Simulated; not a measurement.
MnAl:
```cif
data_AlMn
_chemical_formula_sum 'Mn1 Al1'
_space_group_name_H-M_alt 'P 1'
_space_group_IT_number 1
_cell_length_a 2.91414
_cell_length_b 2.91414
_cell_length_c 2.91414
_cell_angle_alpha 90.000
_cell_angle_beta 90.000
_cell_angle_gamma 90.000
loop_
_space_group_symop_operation_xyz
  'x, y, z'
loop_
_atom_site_label
_atom_site_type_symbol
_atom_site_fract_x
_atom_site_fract_y
_atom_site_fract_z
_atom_site_occupancy
Mn1 Mn 0.50000 0.50000 0.50000 1
Al1 Al 0.00000 0.00000 0.00000 1
```
The run started spin-polarised and ended ferromagnetic.

Relaxed with PBEsol.

**Question.** Which orbitals make up the states near the Fermi level in PBEsol (plane waves, PAW)?

**Answer.** Within 0.5 eV of the Fermi level: Mn 3d 87 %, Al 3p 8 %. Projections are on Löwdin-orthogonalised atomic valence shells; empty p or d shells of many metals are not among them.

**Question.** Tabulate the density of states.

**Answer.** States/eV per cell of 2 atoms, in 0.25 eV bins, energy from the Fermi level.

```tsv
E (eV)	total	Mn 3d	Al 3p	Al 3s
-7.85	0.32	0.01	0.13	0.11
-7.60	0.34	0.02	0.15	0.12
-7.35	0.37	0.02	0.16	0.13
-7.10	0.40	0.03	0.17	0.15
-6.85	0.46	0.04	0.18	0.18
-6.60	0.52	0.06	0.19	0.22
-6.35	0.53	0.08	0.19	0.21
-6.10	0.56	0.12	0.19	0.21
-5.85	0.63	0.17	0.20	0.22
-5.60	0.66	0.22	0.21	0.20
-5.35	0.59	0.19	0.21	0.16
-5.10	0.59	0.20	0.21	0.14
-4.85	0.56	0.19	0.22	0.11
-4.60	0.55	0.18	0.23	0.09
-4.35	0.59	0.20	0.26	0.08
-4.10	0.91	0.40	0.37	0.08
-3.85	1.31	0.65	0.50	0.08
-3.60	1.12	0.58	0.41	0.07
-3.35	1.13	0.60	0.40	0.06
-3.10	1.76	1.05	0.59	0.06
-2.85	1.98	1.30	0.59	0.04
-2.60	1.66	1.07	0.52	0.03
-2.35	1.49	0.96	0.47	0.02
-2.10	2.08	1.60	0.38	0.01
-1.85	2.88	2.48	0.29	0.01
-1.60	3.21	2.83	0.27	0.01
-1.35	3.20	2.88	0.20	0.01
-1.10	2.18	1.94	0.15	0.01
-0.85	1.74	1.50	0.14	0.00
-0.60	1.25	1.04	0.12	0.00
-0.35	1.07	0.88	0.10	0.01
-0.10	1.56	1.32	0.14	0.01
0.15	2.69	2.37	0.19	0.01
0.40	2.36	2.08	0.17	0.01
0.65	2.26	1.88	0.26	0.01
0.90	1.61	1.29	0.21	0.02
1.15	1.05	0.78	0.17	0.02
1.40	0.47	0.24	0.15	0.02
1.65	0.61	0.39	0.15	0.02
1.90	1.36	1.00	0.25	0.03
2.15	1.03	0.67	0.25	0.04
2.40	0.67	0.37	0.21	0.03
2.65	0.50	0.24	0.18	0.03
2.90	0.41	0.16	0.15	0.02
3.15	0.47	0.15	0.13	0.03
3.40	0.69	0.17	0.15	0.14
3.65	0.80	0.18	0.18	0.24
3.90	0.75	0.16	0.18	0.22
4.15	0.80	0.16	0.18	0.20
4.40	0.95	0.21	0.20	0.24
4.65	1.12	0.26	0.26	0.30
4.90	1.00	0.20	0.28	0.27
```

Space group Pm-3m (CsCl type). The first step of the workflow began from a Materials Project structure, measured or hypothetical; the Crystallography Open Database copy checked does not list it. With Mn and Al taken as one species the cell has the higher symmetry Im-3m, so it may be an ordered model of a mixed-site phase. Whether it is the stable phase at ambient conditions was not checked. The cell was relaxed with PBEsol under the symmetry of its start. At this level the phase is mechanically unstable. The final state is ferromagnetic, chosen from 4 collinear starts compared on coarse meshes (ties went to the first, and starts can fall back to one state), not a proven ground state.

Potentials: the later of the program's two PAW sets.
